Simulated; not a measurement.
Bi4Te and its competing phases

The calculation used DFT PBE, scalar-relativistic, plane waves, PAW. All cells share a 420 eV cutoff and Γ-centred k meshes spaced at most about 0.3 Å⁻¹ (about 0.25 or finer for metals, 2π included). No spin polarisation.

The zero of energy is the elements' standard structures at the same level; no fitted shifts are applied.

All energies are static (0 K, no zero-point motion). These runs have no spin–orbit coupling, which can matter for Bi and Te. The reference form of Te is held partly by dispersion forces, which this level lacks.

The competitors are the elements and 6 reference phases of this chemical system (from databases or known types: Bi2Te, Bi2Te3, Bi4Te3, Bi8Te9, BiTe, BiTe3), relaxed at the same level; other known phases may be missing.

The candidate was reached from: SnI4 type (P-43m).

```
Bi Te
1.0
     5.90598    0.00000    0.00000
     0.00000    5.90598    0.00000
     0.00000    0.00000    5.90598
Bi Te
4 1
Direct
  0.31063 0.31063 0.31063
  0.68937 0.68937 0.31063
  0.31063 0.68937 0.68937
  0.68937 0.31063 0.68937
  0.00000 0.00000 0.00000
```

The lowest competing mixture at this composition:

```csv
phase,space group,source,share of atoms,ΔE_f (eV/atom)
Bi,-,element,0.5333,-0.0015
Bi4Te3,R-3m (No. 166),COD,0.4667,-0.174
```

The lowest database cell of Bi (-0.0015) lies slightly below the reference, hence the non-zero entry.

Task: What are the hull's energy here, the candidate's formation energy and its margin?

Result: The hull lies at -0.082 eV/atom, the weighted sum of the last column. The candidate has 0.354 eV/atom, which is 0.44 eV/atom above it. The candidate matches no cell in the subsets of the Crystallography Open Database and the Materials Project at hand. A phase this far over the hull is unlikely to be made.
